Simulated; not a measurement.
# TiTl2I6O18: what a change does to the field gradients

Base: a measured structure from the Crystallography Open Database (COD), ions relaxed with PBE at fixed cell.

```
CELL_PARAMETERS angstrom
5.70835 3.29572 3.79843
-5.70835 3.29572 3.79843
0.00000 -6.59143 3.79843
ATOMIC_POSITIONS crystal
Ti 0.50000 0.50000 0.50000
Tl 0.83104 0.83104 0.83104
Tl 0.16896 0.16896 0.16896
I 0.70492 0.12398 0.33982
I 0.33982 0.70492 0.12398
I 0.12398 0.33982 0.70492
I 0.29508 0.87602 0.66018
I 0.66018 0.29508 0.87602
I 0.87602 0.66018 0.29508
O 0.54825 0.29821 0.33577
O 0.33577 0.54825 0.29821
O 0.29821 0.33577 0.54825
O 0.45175 0.70179 0.66423
O 0.66423 0.45175 0.70179
O 0.70179 0.66423 0.45175
O 0.90772 0.29162 0.39289
O 0.39289 0.90772 0.29162
O 0.29162 0.39289 0.90772
O 0.09228 0.70838 0.60711
O 0.60711 0.09228 0.70838
O 0.70838 0.60711 0.09228
O 0.68598 0.07984 0.09621
O 0.09621 0.68598 0.07984
O 0.07984 0.09621 0.68598
O 0.31402 0.92016 0.90379
O 0.90379 0.31402 0.92016
O 0.92016 0.90379 0.31402
```

Sites (sets of like atoms) are named by element and the number of their first atom in this list.

Level of theory: DFT, PBE, plane waves and PAW, scalar-relativistic, 420 eV cutoff, Γ-centred 3×3×3 k-points, Fermi–Dirac smearing 0.02 eV.

Gradients in 10²¹ V/m², for some of the sites:

```json
{"site": "Ti", "atoms": "1", "V_zz base": "-0.81", "η base": "0.00", "V_zz variant": "1.20", "η variant": "0.68"}
{"site": "Tl2", "atoms": "2", "V_zz base": "3.14", "η base": "0.00", "V_zz variant": "3.22", "η variant": "0.08"}
{"site": "Tl3", "atoms": "3", "V_zz base": "3.14", "η base": "0.00", "V_zz variant": "3.23", "η variant": "0.14"}
{"site": "I4", "atoms": "4", "V_zz base": "-51.1", "η base": "0.32", "V_zz variant": "-49.7", "η variant": "0.28"}
{"site": "I6", "atoms": "6", "V_zz base": "-51.1", "η base": "0.32", "V_zz variant": "-51.3", "η variant": "0.35"}
{"site": "I7", "atoms": "7", "V_zz base": "-51.1", "η base": "0.32", "V_zz variant": "-51.2", "η variant": "0.33"}
{"site": "I8", "atoms": "8", "V_zz base": "-51.1", "η base": "0.32", "V_zz variant": "-51.1", "η variant": "0.33"}
{"site": "I9", "atoms": "9", "V_zz base": "-51.1", "η base": "0.32", "V_zz variant": "-51.1", "η variant": "0.32"}
{"site": "O10", "atoms": "10", "V_zz base": "12.41", "η base": "0.10", "V_zz variant": "12.70", "η variant": "0.12"}
{"site": "O14", "atoms": "14", "V_zz base": "12.41", "η base": "0.10", "V_zz variant": "12.21", "η variant": "0.09"}
{"site": "O15", "atoms": "15", "V_zz base": "12.41", "η base": "0.10", "V_zz variant": "12.51", "η variant": "0.08"}
{"site": "O16", "atoms": "16", "V_zz base": "13.58", "η base": "0.13", "V_zz variant": "13.61", "η variant": "0.15"}
{"site": "O22", "atoms": "22", "V_zz base": "15.38", "η base": "0.19", "V_zz variant": "15.58", "η variant": "0.16"}
{"site": "O27", "atoms": "27", "V_zz base": "15.38", "η base": "0.19", "V_zz variant": "15.33", "η variant": "0.21"}
```

Question: Which change was made?
A. x stretched by 4 %, ions at fixed fractional positions
B. volume scaled by 1.06, ions at fixed fractional positions
C. volume scaled by 0.99, ions at fixed fractional positions
D. atom 10 (O) moved by 0.15 Å along (0.000, 0.150, 0.000) Å

Answer: D. It leaves 27 symmetry-distinct sites where the base has 6, which no other option does. The largest change of V_zz along a kept axis is on I4, from -51.1 to -49.7. In per cent, |V_zz| changes by +2 to +3 on Tl, -3 to 0 on I, -2 to +2 on O (all sites that start above 0.5, bar those whose gradient vanishes or changes sign or whose main axis turns by over 40°). On Ti the largest principal value lies along another axis in the second run, so the two V_zz can't be compared directly. The table leaves out 13 of the 27 sites, with |V_zz| up to 51.11; their tensors move by 0.18 at most along any direction. The statements above cover all sites.

Spin–orbit coupling is left out, which by the program's warning shifts gradients at and beside heavy atoms such as Tl by some per cent, and by up to a factor of two.
For the variant: The atoms aren't relaxed after the move (largest force 0.7 eV/Å).

Time and hardware: 5 timed runs behind this (inputs of 27 atoms) needed 46 s to 2.7 min of wall time each (median 1.7 min), on 2 threads of Intel Xeon at 2.5 GHz (Skylake/Cascade Lake). Launch command: `dft run input.yaml --threads 2 --pin off --max-ram 5120MiB --backend cpu --events-out ev --progress --plain --runs-dir out`. The hosts were shared, so the times are rough. The program was a development build.
